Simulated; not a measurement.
**Data sheet: NbHO3 (DFT)**

NbHO3:
```
NbHO3
1.0
    3.81653     0.00000     0.00000
    0.00000     4.10136     0.00000
    0.00000     0.00000     4.06639
Nb O H
1 3 1
Cartesian
  1.90827   2.05068   1.77038
  1.90827   0.00000   2.19494
  0.00000   2.05068   2.04973
  1.90827   2.05068   4.06152
  1.90827   0.00000   3.16580
```

Space group Pmm2 (No. 25); conventional cell a = 3.817 Å, b = 4.101 Å, c = 4.066 Å, α = β = γ = 90.00°.

Method: the unnamed program at the r²SCAN level (PAW). Geometry: relaxed at this level of theory. Other levels are named where they apply.

Cell and energy:

```json
{
  "volume_per_atom": "12.73 Å³",
  "density": "3.70 g/cm³",
  "Formation energy from the elements (no fitted shifts)": "-2.21 eV/atom"
}
```

Electronic structure:

```json
{
 "band_gap": "2.14 eV (indirect)",
 "valence_band_maximum": "at R (k = 0.500, 0.500, 0.500 in fractions of the reciprocal vectors)",
 "conduction_band_minimum": "at Γ",
 "smallest_direct_gap_on_the_standard_path": "3.02 eV",
 "electron_effective_mass": "0.26, 0.55, 21 mₑ (principal values)",
 "HSE06 gap on the r²SCAN cell": "3.13 eV",
 "Gap with spin–orbit coupling": "2.14 eV"
}
```

Magnetism:

```json
{
 "magnetic_order": "non-magnetic (starting moments vanished)"
}
```

Mechanics:

```json
{
  "Bulk modulus (Birch–Murnaghan fit)": "1010 kbar",
  "Pressure derivative B′": "9.0"
}
```

Charges:

```json
{
 "bader_charges": "Nb +2.88, O -1.23 to -1.11, H +0.61 e"
}
```

The start of the workflow was typed in or built on a structure type; neither database checked (COD, Materials Project) lists it. Its standing as an ambient phase is unchecked. The r²SCAN relaxation kept the symmetry of its start; its stability against distortions is not shown here. The workflow began spin-polarised and lost its moments. The cell computed holds one magnetic atom, so no antiferromagnetic order was within reach. The references are the lowest solids computed at this level, not always the standard phases (solids in place of the gases). Scalar-relativistic: spin–orbit coupling is off unless named, which matters more the heavier the elements.

Potentials: the earlier of the program's two PAW sets. The files were generated under PBE; for other functionals the program regenerates the frozen cores, and for LDA and PBEsol the local potential too.
